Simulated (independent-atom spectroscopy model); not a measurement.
X-ray fluorescence of Be₅Co

Material: Be₅Co, density 3.599 g/cm³ (from a DFT-relaxed cell). Calculated with the Sherman equation for a thick sample under monochromatic light: primary fluorescence only, ideal detector. Only a fixed set of main lines is modelled (Kα, Kβ; from Sc Lℓ, Lη, Lα, Lβ1-4,6,15, Lγ1-3; from Gd Mα and Mβ, which are rough), and Siegbahn partners within 80 eV are merged at their weighted mean. Lines under 1 keV or 0.3 % are left out.

Conditions: 22.163 keV photons, incidence 60°, take-off 40° from the surface.

```
energy (keV)  assignment  relative intensity  depth (μm)
       6.925    Co Kα1,2               100.0          39
       7.649    Co Kβ1,3                16.7          49
```

The depth is the 1/e sampling depth of each line in this geometry.

No peak is listed for Be: its lines are not excited, lie outside the range or fall under the cut.
